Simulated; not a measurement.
The relaxed structure here is a generated cell of B6O: the first start was made by a random draw of sites in a space group, and the end was not matched to a known phase here, so it may be hypothetical.

One stationary structure of B6O. Space group Cm (No. 8). Calculation: r2SCAN (plane waves to 500 eV, PAW, scalar-relativistic).

```cif
data_B6O
_chemical_formula_sum 'B6 O1'
_space_group_name_H-M_alt 'P 1'
_space_group_IT_number 1
_cell_length_a 4.35897
_cell_length_b 4.35897
_cell_length_c 5.17675
_cell_angle_alpha 118.191
_cell_angle_beta 118.191
_cell_angle_gamma 69.651
loop_
_space_group_symop_operation_xyz
  'x, y, z'
loop_
_atom_site_label
_atom_site_type_symbol
_atom_site_fract_x
_atom_site_fract_y
_atom_site_fract_z
_atom_site_occupancy
B1 B 0.98669 0.98669 0.52768 1
B2 B 0.25677 0.85424 0.29676 1
B3 B 0.85424 0.25677 0.29676 1
B4 B 0.71206 0.71206 0.38752 1
B5 B 0.16652 0.16652 0.92168 1
B6 B 0.44226 0.44226 0.14982 1
O1 O 0.07518 0.07518 0.11088 1
```

* **Volume per atom**: 10.77 Å³
* **Density**: 1.78 g/cm³
* **Band gap**: zero (metallic)
* **Density of states at the Fermi level**: about 0.15 states/eV/atom (0.05 eV Fermi–Dirac broadening, 12×12×11 k-mesh)
* **Shortest distances**: B–O 1.45 Å; B–B 1.58 Å
* **k-mesh**: 12×12×11

Band energies at high-symmetry points (eV from the Fermi level; labels of this space group; no spin-orbit coupling), from −5 eV up to 3.9 eV:

```json
[
 {"point": "Γ", "energies": "-3.40 -2.92 -2.03 -0.89 -0.43 2.16 3.78"},
 {"point": "C", "energies": "-4.96 -3.45 -2.15 -0.53 -0.11 0.50 3.13 3.47"},
 {"point": "C2", "energies": "-4.96 -3.45 -2.15 -0.53 -0.11 0.50 3.13 3.47"},
 {"point": "Y2", "energies": "-4.90 -3.46 -1.99 -0.30 -0.23 0.34 3.22 3.69"},
 {"point": "M2", "energies": "-4.40 -2.68 -1.63 -0.47 1.23 3.44"},
 {"point": "D", "energies": "-4.02 -3.13 -2.44 -0.21 1.75 2.92"},
 {"point": "D2", "energies": "-4.02 -3.13 -2.44 -0.21 1.75 2.92"},
 {"point": "A", "energies": "-3.95 -2.87 -2.18 -0.56 0.75 2.25 3.87"}
]
```

The calculation was run without spin polarisation, so magnetic states were not tested.

It was reached from a disturbed copy of a I-4m2 (No. 119) cell, against which it lies -0.29 eV/atom.
